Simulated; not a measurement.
This cell of SiSe₂ (SiS2 type, space group Ibam) is off equilibrium:

```
CELL_PARAMETERS angstrom
     -3.15068     4.65079     2.92779
      3.15068    -4.65079     2.92779
      3.15068     4.65079    -2.92779
ATOMIC_POSITIONS crystal
  Se 0.87171 0.79484 0.66655
  Se 0.36821 0.70000 0.06820
  Se 0.62829 0.29484 0.92314
  Se 0.12829 0.20516 0.33345
  Si 0.75000 0.75000 0.00000
  Si 0.25000 0.25000 0.00000
```

Level of theory: PBEsol (plane waves to 420 eV, PAW, scalar-relativistic). k mesh 6×6×6 (Γ-centred), Fermi-Dirac smearing 0.05 eV. The energy includes the smearing's −TS. Compression counts positive. SiSe2 was relaxed with its symmetry unable to fall.

### Question
Predict the force on every atom, in eV/Å.

### Answer
```csv
atom,Fx,Fy,Fz
Se1,-0.007,0.014,0.000
Se2,0.059,0.036,0.000
Se3,0.013,0.020,0.000
Se4,0.012,-0.003,0.000
Si5,-0.039,-0.033,0.013
Si6,-0.039,-0.033,-0.013
```

### Question
In it atom 2 sits (-0.033, -0.033, 0.000) Å away from its relaxed site. What is its energy relative to the relaxed cell?

### Answer
1.6 meV/cell.

(For displaced atoms, the force is minus the slope of the energy, and its curvature is a force constant, which sets phonon frequencies.)
